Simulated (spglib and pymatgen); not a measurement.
```
Ca(ZnAs)2
1.0
    4.14855     0.00000     0.00000
   -2.07428     3.59275     0.00000
    0.00000     0.00000     7.00734
Ca Zn As
1 2 2
Cartesian
  0.00000   0.00000   0.00000
  0.00000   2.39517   4.41792
  2.07428   1.19758   2.58942
  0.00000   2.39517   1.82534
  2.07428   1.19758   5.18200
```

Give the reciprocal lattice vectors (with 2π) and the volume of the Brillouin zone.

rows in 1/Å:
```
1.5145  0.8744  0.0000
0.0000  1.7489  0.0000
0.0000  0.0000  0.8967
```

Zone volume 2.375 Å⁻³.

How many irreducible k-points remain of a Γ-centred 6×6×3 mesh, with time reversal?

17 of 108.

The structure is the DFT-relaxed one (GGA, GGA+U or r2SCAN) of Materials Project entry mp-9571. Analysis: spglib and pymatgen, 0.01 Å.
